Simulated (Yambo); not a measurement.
BSE-type run in Yambo on a free-standing WSe₂ monolayer (symmetry P-6m2, slab cell 16.3 Å high) under biaxial strain of +3 % in the plane, at zero momentum.

Quantum ESPRESSO step (PBE, PseudoDojo stringent norm-conserving files, scalar-relativistic):
```
&CONTROL
  calculation = 'nscf'
  pseudo_dir = './pseudo'
  outdir = './out'
/
&SYSTEM
  ibrav = 0
  nat = 3
  ntyp = 2
  ecutwfc = 104.0
  ecutrho = 416.0
  occupations = 'fixed'
  force_symmorphic = .true.
  nbnd = 64
  assume_isolated = '2D'
/
&ELECTRONS
  conv_thr = 3.0000000000000004e-09
  diago_full_acc = .true.
  diago_thr_init = 1e-08
/
ATOMIC_SPECIES
Se 78.9710 Se.upf
W 183.8400 W.upf
CELL_PARAMETERS angstrom
  3.369406695010   0.000000000000   0.000000000000
 -1.684703347505   2.917991793560   0.000000000000
  0.000000000000   0.000000000000  16.299999670440
ATOMIC_POSITIONS crystal
Se   0.000000000000   0.000000000000  -0.100420736400
Se   0.000000000000   0.000000000000   0.100420736400
W   0.333333333333   0.666666666667   0.000000000000
K_POINTS automatic
18 18 1 0 0 0
```

Yambo input:
```
rim_cut
rim_w
optics
bse
bss
dipoles
em1s
RandQpts= 1000000
RandGvec= 2 Ry
CUTGeo= "slab z"
RandGvecW= 1000 mRy
FFTGvecs= 30 Ry
Chimod= "HARTREE"
BSKmod= "SEX"
BSEmod= "resonant"
BSSmod= "hs"
BSENGexx= 10 Ry
BSENGBlk= 3 Ry
% KfnQP_E
 0.743 | 1.0 | 1.0 |
%
% BSEQptR
 1 | 1 |
%
% BSEBands
 28 | 36 |
%
% BEnRange
 0.0 | 7.1 | eV
%
% BDmRange
 0.1 | 0.1 | eV
%
BEnSteps= 142
% BLongDir
 1.0 | 0.0 | 0.0 |
%
BSHayTrs= -0.02
BSSNEig= 24
WRbsWF
% BndsRnXs
 20 | 60 |
%
NGsBlkXs= 3 Ry
% LongDrXs
 1.0 | 1.0 | 0.0 |
%
```

From the report:

The dimension is k points × valence × conduction bands = 324 × 4 × 5 = 6480.
```
   [SLEPC] Approach                          : Krylov-Schur
   [SLEPC] Number of requested eigenvalues   :  24
   [SLEPC] Number of eigenvalues        [NEV]:  24
    [K] Dimension                                    :   6480
    [K] Bands                                        :   28   36
    [K] Exchange res                                 : yes
    [K] Correlation res                              : yes
    [K] W interaction is bare                        : no
    [K] RL vectors exchange                          :   613
    [K] RL vectors correlation                       :  107
    [W] Matrix size                                  :  107
    [W] Bands                                        :   20   60
    [W] Coulomb Cutoff                               : slab z
    [W] Hxc Kernel                                   : HARTREE
```

Spin-orbit coupling is not included.

Geometry strained from the cell relaxed with PBEsol, atoms relaxed again.
